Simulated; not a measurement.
NbGe$_{2}$P$_{4}$:
```xyz
7
Lattice="3.6202 0.0000 0.0000 -1.8101 3.1352 0.0000 0.0000 0.0000 46.0000" Properties=species:S:1:pos:R:3 pbc="T T F"
P      0.0000     2.0901    18.1677
Ge     1.8101     1.0451    19.2293
P      1.8101     1.0451    21.5632
Nb     0.0000     0.0000    23.0000
P      1.8101     1.0451    24.4368
Ge     1.8101     1.0451    26.7707
P      0.0000     2.0901    27.8323
```
The layer is periodic in x and y and isolated along z.

Relaxed with PBE. Special points in fractions of this cell's reciprocal vectors: Γ (0.000, 0.000, 0.000); M (0.500, 0.000, 0.000); K (0.333, 0.333, 0.000).

Q: List the band energies nearest the Fermi level at these points for plane-wave PAW PBE with spin–orbit coupling.

A: In eV from the Fermi level; about four levels below and three above (degenerate sets whole), none deeper than 8.9 eV; points with the same levels are listed once.

```
k                    below                above
-  -----------------------  -------------------
Γ  -0.59 -0.59 -0.51 -0.51  0.47 0.47 2.16 2.16
M  -0.54 -0.54 -0.30 -0.30  1.49 1.49 1.67 1.67
K  -1.44 -1.44 -1.42 -1.39  0.64 0.75 1.36 1.36
```

Space group P-6m2 (MA2Z4 (prismatic core, outer Z over the empty site)-type). The layer was typed in or built on a layer type; whether it exists free-standing was not checked. Symmetry was held in the PBE relaxation; whether a distortion lowers the energy is not shown. The workflow began spin-polarised and lost its moments. The cell computed holds one magnetic atom, so no antiferromagnetic order was within reach.

Potentials: the later of the program's two PAW sets.
